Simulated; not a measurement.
Unnamed-code input:

Unnamed-code input:
```yaml
crystal:
  lattice:
    - [4.43665, -3.554125, 0.0]
    - [4.43665, 3.554125, 0.0]
    - [0.0, 0.0, 9.00048]
  atoms:
    - { symbol: Zr, position: [0.70447, 0.70447, 0.0] }
    - { symbol: Zr, position: [0.29553, 0.29553, 0.0] }
    - { symbol: Zr, position: [0.29553, 0.29553, 0.5] }
    - { symbol: Zr, position: [0.70447, 0.70447, 0.5] }
    - { symbol: Zr, position: [0.85952, 0.14048, 0.25] }
    - { symbol: Zr, position: [0.14048, 0.85952, 0.75] }
    - { symbol: Ga, position: [0.41993, 0.99551, 0.25] }
    - { symbol: Ga, position: [0.58007, 0.00449, 0.75] }
    - { symbol: Ga, position: [0.99551, 0.41993, 0.75] }
    - { symbol: Ga, position: [0.00449, 0.58007, 0.25] }
    - { symbol: Ga, position: [0.47911, 0.52089, 0.25] }
    - { symbol: Ga, position: [0.52089, 0.47911, 0.75] }
    - { symbol: Ga, position: [0.18275, 0.81725, 0.05077] }
    - { symbol: Ga, position: [0.81725, 0.18275, 0.94923] }
    - { symbol: Ga, position: [0.81725, 0.18275, 0.55077] }
    - { symbol: Ga, position: [0.18275, 0.81725, 0.44923] }
kpoints:
  mp_grid: { grid: [8, 8, 5] }
hamiltonian:
  xc: r2scan
  pseudopotentials: { paw: { folder: ./paw }, kind: paw }
scf:
  occupations: { method: gaussian, width: 0.1 }
relax:
  f_tol: 0.01
  max_steps: 60
  cell: { stress_tol: 0.015 }
output: { eigenvalues: true }
```

Output (shortened):

```
Relaxation: its limit of steps is 60 (relax.max_steps)
Pseudopotentials: kind: paw
Pseudopotential: Zr, paw, valence charge 12
Pseudopotential: Ga, paw, valence charge 13
Functional definition: r2SCAN
Crystal: 16 atoms, lattice volume = 283.846 Å³
Basis set: ecut = 500 eV, 7217 PW (Γ), exchange–correlation on 180×180×288 points (64 copies of the dense FFT grid, shifted against one another)
Bands: 122, of which v1, the nominal top of the filled ones, is band 101 counted from 1 (100 counted from 0)
Symmetry: 8 space group operations
Space group: Cmcm (ITA 63), of the structure as read, at distance tolerance 6.6e-5 Å
k-points: 63 of 320
PAW frozen core: Zr, regenerated for the run's functional
PAW frozen core: Ga, regenerated for the run's functional
Initial density: superposition of atomic densities (chi_scale 0.1, normalization cell, long waves kept (reshape's long-wave potential 0.00 eV rms))
Initial wavefunctions: pseudopotential atomic-orbital guess
Eigensolver: davidson
Functional: x = r2scan, c = r2scan; τ floored in thin density (d = 2e-4 eV/Å³)
all-band conjugate gradients solve this SCF's bands
SCF 1 converged in 10 iterations: F = -63083.882485 eV  dr2 = 9.35e-8
relax step   1: F+E_penalty+E_count = -63083.88248503 eV  Δ(F+E_penalty+E_count) = +0.000e0 eV  max|allowed force component| = 2.788e-2 eV/Å  Δτ_max = 0.0000 Å  P = +0.039 GPa  Ω = 283.846 Å³  (10 SCF iters, dr2 threshold 1.00e-7 eV, accepted)
density extrapolation: transplant  |δρ|_rms = 3.681e-2 e/Å³  SAD shift = 5.532e-2 e/Å³
Crystal: 16 atoms, lattice volume = 284.198 Å³
Initial density: handed on by an earlier stage of this run
Initial wavefunctions: those handed on with the density
SCF 2 converged in 7 iterations: F = -63083.882631 eV  dr2 = 1.26e-7
relax step   2: F+E_penalty+E_count = -63083.88263083 eV  Δ(F+E_penalty+E_count) = -1.458e-4 eV  max|allowed force component| = 3.208e-2 eV/Å  Δτ_max = 0.0082 Å  P = -0.108 GPa  Ω = 284.198 Å³  energy of the carried Pulay correction = -1.899e-4 eV  (7 SCF …
density extrapolation: transplant  |δρ|_rms = 3.679e-2 e/Å³  SAD shift = 1.660e-2 e/Å³
Crystal: 16 atoms, lattice volume = 283.904 Å³
SCF 3 converged in 6 iterations: F = -63083.883400 eV  dr2 = 1.71e-7
relax step   3: F+E_penalty+E_count = -63083.88340005 eV  Δ(F+E_penalty+E_count) = -7.692e-4 eV  max|allowed force component| = 4.947e-3 eV/Å  Δτ_max = 0.0042 Å  P = +0.013 GPa  Ω = 283.904 Å³  energy of the carried Pulay correction = -3.100e-5 eV  (6 SCF …
density extrapolation: transplant  |δρ|_rms = 3.681e-2 e/Å³  SAD shift = 2.084e-3 e/Å³
Crystal: 16 atoms, lattice volume = 283.953 Å³
SCF 4 converged in 6 iterations: F = -63083.883388 eV  dr2 = 3.04e-9
relax step   4: F+E_penalty+E_count = -63083.88338777 eV  Δ(F+E_penalty+E_count) = +1.228e-5 eV  max|allowed force component| = 2.253e-3 eV/Å  Δτ_max = 0.0005 Å  P = -0.006 GPa  Ω = 283.953 Å³  energy of the carried Pulay correction = -5.748e-5 eV  (6 SCF …
density extrapolation: transplant  |δρ|_rms = 3.681e-2 e/Å³  SAD shift = 1.286e-3 e/Å³
Crystal: 16 atoms, lattice volume = 283.937 Å³
SCF 5 converged in 6 iterations: F = -63083.883399 eV  dr2 = 5.01e-10
relax step   5: F+E_penalty+E_count = -63083.88339887 eV  Δ(F+E_penalty+E_count) = -1.110e-5 eV  max|allowed force component| = 2.711e-4 eV/Å  Δτ_max = 0.0003 Å  P = +0.000 GPa  Ω = 283.937 Å³  energy of the carried Pulay correction = -4.913e-5 eV  (6 SCF …
Crystal: 16 atoms, lattice volume = 283.937 Å³
Initial wavefunctions: pseudopotential atomic-orbital guess (no wavefunctions were taken with the density)
SCF 6 converged in 5 iterations: F = -63083.883462 eV  dr2 = 8.65e-12
relax step   6: F+E_penalty+E_count = -63083.88346221 eV  Δ(F+E_penalty+E_count) = -6.334e-5 eV  max|allowed force component| = 2.733e-4 eV/Å  Δτ_max = 0.0000 Å  P = +0.001 GPa  Ω = 283.937 Å³  stress off target by 9.68e-4 GPa  SCF on the basis re-selected at …
SCF converged after 5 iterations
Stability not checked: this state was not tested for a lower state beside it, because too few of the mixer's solves of this state at the end of the SCF gave a …
Free energy (F): -63083.883462 eV
Harris-Foulkes:  -63083.883462 eV  (|F-HF|=5.82e-11)
Internal energy: -63083.852322 eV  (E = F + TS)
E sigma→0 (E₀):  -63083.867892 eV
Entropy (-TS):   -0.031140 eV (-1.946 meV/atom)
Fermi energy:    13.579565 eV
--- Per-component energies (eV) ---
  E_band       = -601.668493
  E_kinetic    = 3017.020618
  E_local      = -15566.747835  (includes V_loc(G=0)·N_el)
  E_nonlocal   = -477.882842
  E_hartree    = 9440.597536
  E_xc         = -1477.590950
  E_vxc        = -1805.641592  (∫ρ·V_xc dr)
  E_paw        = -37928.569400  (= ΣΔE_a)
  E_vpaw       = -4753.999150  (= ΣTr[D̂ρ^β])
  E_aug_tail   = 0.000280  (compensation charges beyond the density's cutoff)
  E_vtau       = 104.386938  (kinetic-family band-sum trace: ∫τ·v_τ [+ j·A + Jᵃ·Aᵃ] dr)
  E_ewald      = -20083.160625
  E_core_change = -7.519104  (= ΣΔE_core)
  E_smearing   = -0.031140  (= −TS)
  E_closure    =  0.000000  (closes the sum)
  Σ components = -63083.883462   (vs F -63083.883462, Δ=0.00e0)
--- Forces (eV/Å), atoms counted from 1 ---
  atom   1  Zr     0.00017441     0.00000000     0.00000000
  atom   2  Zr    -0.00017441     0.00000000     0.00000000
  atom   3  Zr    -0.00017441     0.00000000     0.00000000
  atom   4  Zr     0.00017441     0.00000000     0.00000000
  atom   5  Zr     0.00000000     0.00009014     0.00000000
  atom   6  Zr     0.00000000    -0.00009014     0.00000000
  atom   7  Ga     0.00007627     0.00008370     0.00000000
  atom   8  Ga    -0.00007627    -0.00008370     0.00000000
  atom   9  Ga     0.00007627    -0.00008370     0.00000000
  atom  10  Ga    -0.00007627     0.00008370     0.00000000
  atom  11  Ga     0.00000000     0.00025909     0.00000000
  atom  12  Ga     0.00000000    -0.00025909     0.00000000
  atom  13  Ga     0.00000000    -0.00002612     0.00027335
  atom  14  Ga     0.00000000     0.00002612    -0.00027335
  atom  15  Ga     0.00000000     0.00002612     0.00027335
  atom  16  Ga     0.00000000    -0.00002612    -0.00027335
  max |Σ_I F_I| component: 9.96e-18 eV/Å
--- Stress (GPa, compression-positive) ---
        0.000968       0.000000       0.000000
        0.000000       0.000409       0.000000
        0.000000       0.000000       0.000438
  P = ⅓ Tr σ = 0.0006 GPa (0.006 kbar)
  The stress holds the Pulay correction. Without it, at fixed plane waves, as pw.x and ABINIT print it: P = -0.0861 GPa
  The stress includes an estimate of the error left by incomplete SCF convergence (largest component 0.0000 GPa).
--- Band table (eV; the first three rows and the last of 63) ---
  k-point 0: bands = ["-37.2797", "-37.2786", "-37.2630", "-37.2626", "-36.8351", "-36.8349", "-14.6932", "-14.6867", "-14.6767", "-14.6730", "-14.6468", "-14.6329", "-14.6265", "-14.6252", "-14.5547", "-14.5388", "-14.5188", "-14.5159", "-14.2378", …
  k-point 1: bands = ["-37.2796", "-37.2787", "-37.2630", "-37.2626", "-36.8350", "-36.8349", "-14.6914", "-14.6858", "-14.6777", "-14.6752", "-14.6449", "-14.6321", "-14.6275", "-14.6270", "-14.5530", "-14.5402", "-14.5185", "-14.5162", "-14.2373", …
  k-point 2: bands = ["-37.2793", "-37.2790", "-37.2628", "-37.2627", "-36.8350", "-36.8350", "-14.6866", "-14.6833", "-14.6804", "-14.6802", "-14.6397", "-14.6331", "-14.6302", "-14.6283", "-14.5488", "-14.5439", "-14.5177", "-14.5169", "-14.2357", …
  k-point 62: bands = ["-37.2733", "-37.2731", "-37.2686", "-37.2684", "-36.8351", "-36.8350", "-14.7014", "-14.6973", "-14.6816", "-14.6693", "-14.6570", "-14.6517", "-14.6437", "-14.6391", "-14.5364", "-14.5336", "-14.5067", "-14.5063", "-14.2378", …
  band table: 122 of 122 bands, residual norms ≤ 1.0e-3 eV
--- Relaxed structure (5 steps of the walk, 5 accepted, 1 SCFs on fresh bases) ---
  F+E_penalty+E_count = -63083.88346221 eV   max|allowed force component| = 2.733e-4 eV/Å   (the final SCF, on the basis selected at the relaxed cell)
to start a new deck from the relaxed geometry:
  cell:  # Å, volume = 283.9373 Å³
    - [4.434323954326376, -3.550647739897523, -1.6697800185601807e-19]
    - [4.434323954326376, 3.550647739897523, 1.6697800185600767e-19]
    - [0.0, 4.2285574259346735e-19, 9.01690331889308]
  atoms:
    - { symbol: Zr, position: [0.704191745142605, 0.704191745142605, 0.0] }
    - { symbol: Zr, position: [0.2958082548573951, 0.2958082548573951, 0.0] }
    - { symbol: Zr, position: [0.2958082548573951, 0.2958082548573951, 0.5] }
    - { symbol: Zr, position: [0.704191745142605, 0.704191745142605, 0.5] }
    - { symbol: Zr, position: [0.8588320876689288, 0.14116791233107118, 0.25] }
    - { symbol: Zr, position: [0.14116791233107118, 0.8588320876689288, 0.75] }
    - { symbol: Ga, position: [0.4192553062219242, 0.9964615132158829, 0.25] }
    - { symbol: Ga, position: [0.5807446937780757, 0.0035384867841170564, 0.75] }
    - { symbol: Ga, position: [0.9964615132158829, 0.4192553062219242, 0.75] }
    - { symbol: Ga, position: [0.0035384867841170564, 0.5807446937780757, 0.25] }
    - { symbol: Ga, position: [0.47832227905352154, 0.5216777209464785, 0.25] }
    - { symbol: Ga, position: [0.5216777209464785, 0.47832227905352154, 0.75] }
    - { symbol: Ga, position: [0.182231279071409, 0.817768720928591, 0.051122318720286795] }
    - { symbol: Ga, position: [0.817768720928591, 0.182231279071409, 0.9488776812797132] }
    - { symbol: Ga, position: [0.817768720928591, 0.182231279071409, 0.5511223187202868] }
    - { symbol: Ga, position: [0.182231279071409, 0.817768720928591, 0.4488776812797131] }
```

Cost: roughly 30 core-minutes on shared cores.

The workflow started from a Materials Project entry (that database holds measured and hypothetical structures alike); the Crystallography Open Database copy checked does not list it. Whether it is the stable phase at ambient conditions was not checked. The cell was relaxed with r²SCAN under the symmetry of its start; whether a distortion lowers the energy is not shown. No spin polarisation was allowed. Scalar-relativistic: spin–orbit coupling is off unless named, which matters more the heavier the elements.

Potentials: the earlier of the program's two PAW sets. The files were generated under PBE; for other functionals the program regenerates the frozen cores, and for LDA and PBEsol the local potential too.

The unnamed code is a plane-wave DFT program.
